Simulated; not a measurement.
How far is this ScAl₄ from the hull?

Level of theory: DFT PBE, scalar-relativistic, plane waves, PAW. Settings: cutoff 420 eV, Γ-centred meshes spaced at most about 0.3 Å⁻¹, and about 0.25 Å⁻¹ or finer for metals (2π included), Gaussian smearing. No spin polarisation.

Energies over the elements count from the elements' standard structures at the same level, with no fitted energy shifts.

All energies are static (0 K, no zero-point motion).

The competitors are the elements and 5 reference phases of this chemical system (from databases or known types: Sc2Al, Sc3Al, ScAl, ScAl2, ScAl3), relaxed at the same level; other known phases may be missing.

The candidate was reached from: Sc and Al ordered on fcc sites.

Space group I4/m (No. 87). a = 6.639 Å, b = 6.639 Å, c = 4.017 Å, α = 90.00°, β = 90.00°, γ = 90.00°
```
atom  site  symmetry       x       y       z
  Sc    2b     4/m.. 0.0000  0.0000  0.5000
  Al    8h       m.. 0.9046  0.3036  0.0000
```

**Question.** Into what would it decompose?

**Answer.** Its formation energy is -0.209 eV/atom. The lowest competing mixture at this composition is this:

| phase | space group | source | share of atoms | ΔE_f (eV/atom) |
| --- | --- | --- | --- | --- |
| Al | - | element | 0.2000 | 0.000 |
| ScAl3 | Pm-3m (No. 221) | Materials Project | 0.8000 | -0.453 |

The mixture lies at -0.362 eV/atom, and the candidate lies 153 meV/atom above it (154 meV/atom from unrounded values). The candidate matches no cell in the subsets of the Crystallography Open Database and the Materials Project at hand. It is metastable at best. Whether it is a true minimum wasn't tested by phonons.
